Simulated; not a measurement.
The relaxed structure here is a generated cell of Ta: the first start was made by placing the elements on the sites of a structure type, and the end was not matched to a known phase here, so it may be hypothetical. Known forms of Ta include space group No. 229.

The end point of a relaxation of Ta. Space group Cmcm (No. 63), AFLOW prototype A_oC4_63_c (A20). Computed with r2SCAN (plane waves to 500 eV, PAW, scalar-relativistic).

Space group Cmcm (No. 63); a = 2.712 Å, b = 5.502 Å, c = 4.947 Å, α = β = γ = 90.00°

```tsv
atom	site	symmetry	x	y	z
Ta	4c	m2m	0.0000	0.1326	0.2500
```
(The calculation used a cell of 2 atoms; values per cell refer to that cell.)

```yaml
volume_per_atom: 18.45 Å³
band_gap: no gap (metallic)
Density of states at the Fermi level: about 1.1 states/eV/atom (0.05 eV Fermi–Dirac broadening, 19×19×10 k-mesh)
shortest_distances: Ta–Ta 2.71 Å
k-mesh: 19×19×10
```

Band energies at high-symmetry points (eV from the Fermi level; labels of this space group; no spin-orbit coupling), from −5 eV up to 2.1 eV:

```csv
point,energies
Γ,-4.89 -1.07 -0.91 0.30 1.16 1.32
Y,-4.12 -3.83 -2.44 -1.77 -1.59 -0.46
C0,-3.18 -2.76 -2.41 -1.13 -1.03 0.84 1.77
Σ0,-3.18 -2.76 -2.41 -1.13 -1.03 0.84 1.77
Z,-1.02 -1.02 -0.55 -0.55
A0,-2.86 -2.86 -1.75 -1.75 -0.80 -0.80
E0,-2.86 -2.86 -1.75 -1.75 -0.80 -0.80
T,-4.82 -4.82 -2.41 -2.41 0.69 0.69
```

No spin polarisation in the result.

The run could not lose the symmetry of its start, so the end can be a saddle point.

It was reached from a disturbed copy of a P6/mmm (No. 191) cell (AFLOW prototype A_hP1_191_a (A_f, as in Sn)), against which it lies -0.49 eV/atom.
